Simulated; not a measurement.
Input, command and steps of a relaxation.

```yaml
crystal:
  lattice:
    - [4.593754399, 0.0, 0.0]
    - [-2.2968771995, 3.9783080083, 0.0]
    - [0.0, 0.0, 6.5625068347]
  atoms:
    - { symbol: Ca, position: [0.0, 0.0, 0.0] }
    - { symbol: Ca, position: [0.0, 0.0, 0.5] }
    - { symbol: Mg, position: [0.3333333333, 0.6666666667, 0.25] }
    - { symbol: Mg, position: [0.6666666667, 0.3333333333, 0.75] }
basis:
  ecutwfc: 420
kpoints:
  mp_grid: { grid: [6, 6, 4] }
hamiltonian:
  xc: pbe
scf:
  occupations: { method: gaussian, width: 0.1 }
  lower_state_search: "off"
output:
  forces: true
  stress: true
  eigenvalues: true
relax:
  adjacent_minimum: "off"
  f_tol: 0.04
  max_steps: 70
  cell: { stress_tol: 0.4 }
```

```bash
dft run input.yaml --threads 1 --pin off --max-ram 2560MiB --backend cpu --events-out ev --progress --plain --runs-dir out
```

Theory: DFT PBE, scalar-relativistic, plane waves, PAW.

Of 18 frames 10 are shown, positions in Å and forces in eV/Å; the SCF threshold varies from step to step. Steps run on the plane waves of an earlier cell, with a Pulay correction in the pressure. The basis is chosen afresh for the last frame, the zero of the energies, and at times for earlier ones too; energy and pressure step there, also at an unchanged geometry. 

```xyz
4
Lattice="4.5938 0.0000 0.0000 -2.2969 3.9783 0.0000 0.0000 0.0000 6.5625" Properties=species:S:1:pos:R:3:forces:R:3 pbc="T T T" step=1 free_energy_over_end_meV_per_atom=439.17 pressure_GPa=6.39
Ca    0.0000    0.0000    0.0000    0.0000    0.0000    0.0000
Ca    0.0000    0.0000    3.2813    0.0000    0.0000    0.0000
Mg    0.0000    2.6522    1.6406    0.0000    0.0000    0.0000
Mg    2.2969    1.3261    4.9219    0.0000    0.0000    0.0000
4
Lattice="4.7443 0.0000 0.0000 -2.3721 4.1087 0.0000 0.0000 0.0000 7.2085" Properties=species:S:1:pos:R:3:forces:R:3 pbc="T T T" step=3 free_energy_over_end_meV_per_atom=282.74 pressure_GPa=1.79
Ca    0.0000    0.0000    0.0000    0.0000    0.0000    0.0000
Ca    0.0000    0.0000    3.6043    0.0000    0.0000    0.0000
Mg    0.0000    2.7391    1.8021    0.0000    0.0000    0.0000
Mg    2.3721    1.3696    5.4064    0.0000    0.0000    0.0000
4
Lattice="4.6466 0.0000 0.0000 -2.3233 4.0241 0.0000 0.0000 0.0000 7.8587" Properties=species:S:1:pos:R:3:forces:R:3 pbc="T T T" step=5 free_energy_over_end_meV_per_atom=230.43 pressure_GPa=0.45
Ca    0.0000    0.0000    0.0000    0.0000    0.0000    0.0000
Ca    0.0000    0.0000    3.9293    0.0000    0.0000    0.0000
Mg    0.0000    2.6827    1.9647    0.0000    0.0000    0.0000
Mg    2.3233    1.3414    5.8940    0.0000    0.0000    0.0000
4
Lattice="4.4133 0.0000 0.0000 -2.2066 3.8220 0.0000 0.0000 0.0000 8.5101" Properties=species:S:1:pos:R:3:forces:R:3 pbc="T T T" step=7 free_energy_over_end_meV_per_atom=182.52 pressure_GPa=-0.01
Ca    0.0000    0.0000    0.0000    0.0000    0.0000    0.0000
Ca    0.0000    0.0000    4.2551    0.0000    0.0000    0.0000
Mg    0.0000    2.5480    2.1275    0.0000    0.0000    0.0000
Mg    2.2066    1.2740    6.3826    0.0000    0.0000    0.0000
4
Lattice="4.2123 0.0000 0.0000 -2.1062 3.6480 0.0000 0.0000 0.0000 8.8841" Properties=species:S:1:pos:R:3:forces:R:3 pbc="T T T" step=9 free_energy_over_end_meV_per_atom=158.41 pressure_GPa=-0.02
Ca    0.0000    0.0000    0.0000    0.0000    0.0000    0.0000
Ca    0.0000    0.0000    4.4421    0.0000    0.0000    0.0000
Mg    0.0000    2.4320    2.2210    0.0000    0.0000    0.0000
Mg    2.1062    1.2160    6.6631    0.0000    0.0000    0.0000
4
Lattice="4.1210 0.0000 0.0000 -2.0605 3.5689 0.0000 0.0000 0.0000 9.0383" Properties=species:S:1:pos:R:3:forces:R:3 pbc="T T T" step=10 free_energy_over_end_meV_per_atom=155.95 pressure_GPa=0.02
Ca    0.0000    0.0000    0.0000    0.0000    0.0000    0.0000
Ca    0.0000    0.0000    4.5192    0.0000    0.0000    0.0000
Mg    0.0000    2.3793    2.2596    0.0000    0.0000    0.0000
Mg    2.0605    1.1896    6.7787    0.0000    0.0000    0.0000
4
Lattice="4.0816 0.0000 0.0000 -2.0408 3.5347 0.0000 0.0000 0.0000 9.3528" Properties=species:S:1:pos:R:3:forces:R:3 pbc="T T T" step=12 free_energy_over_end_meV_per_atom=83.01 pressure_GPa=0.92
Ca    0.0000    0.0000    0.0000    0.0000    0.0000    0.0000
Ca    0.0000    0.0000    4.6764    0.0000    0.0000    0.0000
Mg    0.0000    2.3565    2.3382    0.0000    0.0000    0.0000
Mg    2.0408    1.1782    7.0146    0.0000    0.0000    0.0000
4
Lattice="3.9174 0.0000 0.0000 -1.9587 3.3925 0.0000 0.0000 0.0000 9.9904" Properties=species:S:1:pos:R:3:forces:R:3 pbc="T T T" step=14 free_energy_over_end_meV_per_atom=33.28 pressure_GPa=0.71
Ca    0.0000    0.0000    0.0000    0.0000    0.0000    0.0000
Ca    0.0000    0.0000    4.9952    0.0000    0.0000    0.0000
Mg    0.0000    2.2617    2.4976    0.0000    0.0000    0.0000
Mg    1.9587    1.1308    7.4928    0.0000    0.0000    0.0000
4
Lattice="3.7706 0.0000 0.0000 -1.8853 3.2654 0.0000 0.0000 0.0000 10.6313" Properties=species:S:1:pos:R:3:forces:R:3 pbc="T T T" step=16 free_energy_over_end_meV_per_atom=4.50 pressure_GPa=0.37
Ca    0.0000    0.0000    0.0000    0.0000    0.0000    0.0000
Ca    0.0000    0.0000    5.3157    0.0000    0.0000    0.0000
Mg    0.0000    2.1770    2.6578    0.0000    0.0000    0.0000
Mg    1.8853    1.0885    7.9735    0.0000    0.0000    0.0000
4
Lattice="3.7370 0.0000 0.0000 -1.8685 3.2363 0.0000 0.0000 0.0000 10.8936" Properties=species:S:1:pos:R:3:forces:R:3 pbc="T T T" step=18 free_energy_over_end_meV_per_atom=0.00 pressure_GPa=0.12
Ca    0.0000    0.0000    0.0000    0.0000    0.0000    0.0000
Ca    0.0000    0.0000    5.4468    0.0000    0.0000    0.0000
Mg    0.0000    2.1576    2.7234    0.0000    0.0000    0.0000
Mg    1.8685    1.0788    8.1702    0.0000    0.0000    0.0000
```

The start puts this composition into another compound's structure type, which needn't suit it. At the end the space group is P6_3/mmc (tolerance 0.05 Å).

Time: 72 s on 1 thread of Arm Neoverse V1, on a shared host, peak memory 0.38 GiB.

The k mesh is coarse.